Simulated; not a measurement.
A starting guess for SiNi:

```xyz
8
Lattice="5.1752 0.0000 0.0000 0.0000 3.3321 0.0000 0.0000 0.0000 5.6094" Properties=species:S:1:pos:R:3 pbc="T T T"
Ni     0.0406     0.8330     1.0507
Ni     2.5470     2.4991     3.8554
Ni     2.6282     0.8330     1.7540
Ni     5.1346     2.4991     4.5587
Si     1.6639     2.4991     0.4581
Si     0.9237     0.8330     3.2628
Si     4.2515     2.4991     2.3466
Si     3.5113     0.8330     5.1513
```

Spin-polarised; directions of the starting spins, atom by atom: ↑ ↑ ↑ ↑ 0 0 0 0.

**Question.** What pressure and largest force component does r²SCAN in a plane-wave PAW code find here?

**Answer.** -3.2 GPa and 0.17 eV/Å.

**Question.** Cell and atoms are relaxed under the start's symmetry. What changes?

**Answer.** The volume shrinks by 1.6 % and the energy changes by -5 meV/atom; space group Pnma. Structure at the end of this first relaxation, on a coarse k-mesh:
```xyz
8
Lattice="5.0804 0.0000 0.0000 0.0000 3.3606 0.0000 0.0000 0.0000 5.5774" Properties=species:S:1:pos:R:3 pbc="T T T"
Ni     0.0388     0.8402     1.0585
Ni     2.5014     2.5205     3.8472
Ni     2.5790     0.8402     1.7302
Ni     5.0416     2.5205     4.5189
Si     1.6293     2.5205     0.4708
Si     0.9109     0.8402     3.2595
Si     4.1695     2.5205     2.3179
Si     3.4511     0.8402     5.1066
```

Symmetry was held in the r²SCAN relaxation. The workflow began spin-polarised and lost its moments.

Potentials: the later of the program's two PAW sets.
